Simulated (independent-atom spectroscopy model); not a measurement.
**Hf₃Si₄Cu₄: ion backscattering**

Material: Hf₃Si₄Cu₄, density 9.418 g/cm³ (from a DFT-relaxed cell). Calculated for a thin film: kinematic factor at the mean atomic weight, Rutherford cross section in the laboratory frame with L'Ecuyer screening, area = atoms × cross section. Energy loss, isotope splitting and nuclear resonances are left out, resolution is ideal, and atoms about as light as the ion give no peak.

Conditions: 2 MeV ⁴He ions, scattering angle 160°.

```csv
energy (keV),assignment,relative intensity,kinematic factor,cross section (b/sr)
1146,Si,4.9,0.5731,0.259
1566,Cu,21.7,0.7830,1.14
1833,Hf,100.0,0.9167,7.03
```

**Question.** How do the shares of the listed intensity compare with the atomic fractions?

**Answer.** Hf: 79.0 % of the intensity, 27.3 % of the atoms; Cu: 17.1 % of the intensity, 36.4 % of the atoms; Si: 3.9 % of the intensity, 36.4 % of the atoms. The Rutherford cross section grows roughly as Z².
